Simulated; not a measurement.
A starting guess for TiRu:

```yaml
crystal:
  lattice:
    - [3.07000, 0.00000, 0.00000]
    - [0.00000, 3.07000, 0.00000]
    - [0.00000, 0.00000, 3.07000]
  atoms:
    - { symbol: Ti, position: [0.50000, 0.50000, 0.50000] }
    - { symbol: Ru, position: [0.00000, 0.00000, 0.00000] }
```

Q: What pressure does PBEsol (plane waves, PAW) find here?

A: -5.2 GPa.

Q: Cell and atoms are relaxed under the start's symmetry. What changes?

A: The volume shrinks by 2.3 % and the energy changes by -6 meV/atom; space group Pm-3m. Structure at the end of this first relaxation, on a coarse k-mesh:
```yaml
crystal:
  lattice:
    - [3.04595, 0.00000, 0.00000]
    - [0.00000, 3.04595, 0.00000]
    - [0.00000, 0.00000, 3.04595]
  atoms:
    - { symbol: Ti, position: [0.50000, 0.50000, 0.50000] }
    - { symbol: Ru, position: [0.00000, 0.00000, 0.00000] }
```

The workflow started from an entry of the Crystallography Open Database (COD). Whether it is the stable phase at ambient conditions was not checked. The cell was relaxed with PBEsol under the symmetry of its start; whether a distortion lowers the energy is not shown. The run is not spin-polarised.

Potentials: the later of the program's two PAW sets.
